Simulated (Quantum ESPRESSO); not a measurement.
```yaml
crystal:
  lattice:
    - [0.00000, 5.99818, 5.99818]
    - [5.99818, 0.00000, 5.99818]
    - [5.99818, 5.99818, 0.00000]
  atoms:
    - { symbol: Cs, position: [0.75000, 0.75000, 0.75000] }
    - { symbol: Cs, position: [0.25000, 0.25000, 0.25000] }
    - { symbol: Cs, position: [0.50000, 0.50000, 0.50000] }
    - { symbol: Bi, position: [0.00000, 0.00000, 0.00000] }
    - { symbol: Cl, position: [0.77298, 0.22702, 0.22702] }
    - { symbol: Cl, position: [0.22702, 0.77298, 0.77298] }
    - { symbol: Cl, position: [0.22702, 0.77298, 0.22702] }
    - { symbol: Cl, position: [0.77298, 0.22702, 0.77298] }
    - { symbol: Cl, position: [0.22702, 0.22702, 0.77298] }
    - { symbol: Cl, position: [0.77298, 0.77298, 0.22702] }
```
The cell comes from the Materials Project (a computed structure). It is Cs3BiCl6 in Fm-3m; whether this form has been observed was not checked. Stability against distortions was not tested.

A lattice sum over point charges, one formal value an element (Cs +1, Bi +3, Cl -1), with no Sternheimer factor, costs far less than a self-consistent run. Taken along the main axis of each site's self-consistent tensor, it gives:

```csv
site,"V along that axis, point charges (a.u.)"
"Cl (atoms 5, 6, 7, 8, 9, 10)",0.038
```

### Question
How do the values of the PAW reconstruction of the field gradient on a scalar-relativistic PBE ground state (a modified build of Quantum ESPRESSO, JTH datasets) compare?

### Answer
| site | Vzz, PAW (a.u.) | PAW over point charges |
|---|---|---|
| Cl | 0.862 | 23 |
  Cores are frozen. Against all-electron runs on small test molecules, this scheme's |Vzz| missed by −3 to −9 % on Cl.
